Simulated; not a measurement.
**Computed properties of LiPS3**

LiPS3:
```
CELL_PARAMETERS angstrom
      5.65298     3.58872     0.00000
     -5.65298     3.58872     0.00000
     -4.00793     0.00000     5.46937
ATOMIC_POSITIONS crystal
  Li 0.75787 0.75787 0.00000
  Li 0.24213 0.24213 0.00000
  P  0.15087 0.84913 0.72649
  P  0.84913 0.15087 0.27351
  S  0.21858 0.21858 0.50000
  S  0.78142 0.78142 0.50000
  S  0.18960 0.81040 0.05692
  S  0.81040 0.18960 0.94308
  S  0.32289 0.67711 0.71425
  S  0.67711 0.32289 0.28575
```

Space group C2/m (No. 12); conventional cell a = 11.306 Å, b = 7.177 Å, c = 6.781 Å, α = γ = 90.00°, β = 126.23°.

Method: the unnamed program at the PBE level (PAW). Structure relaxed to zero pressure with the same functional. Other levels are named where they apply.

Cell and energy:

- Volume per atom = 22.19 Å³
- Density = 2.01 g/cm³
- Formation energy from the elements (no fitted shifts) = -0.58 eV/atom

Electronic structure:

Band gap: 1.75 eV (indirect)
Valence-band maximum: at Γ
Conduction-band minimum: at M2 (k = 0.500, 0.500, 0.500 in fractions of the reciprocal vectors)
Smallest direct gap on the standard path: 2.11 eV
Electron effective mass: 1.1, 1.5, 4.3 mₑ (principal values)
Hole effective mass: 0.66, 1.3, 2.9 mₑ (principal values)

Mechanics:

Bulk modulus (Birch–Murnaghan fit): 9.8 GPa
Pressure derivative B′: 11.9

The workflow started from an entry of the Crystallography Open Database (COD). Its standing as an ambient phase is unchecked. The cell was relaxed with PBE under the symmetry of its start; its stability against distortions is not shown here. The references are the lowest solids computed at this level, not always the standard phases.

Potentials: the later of the program's two PAW sets.
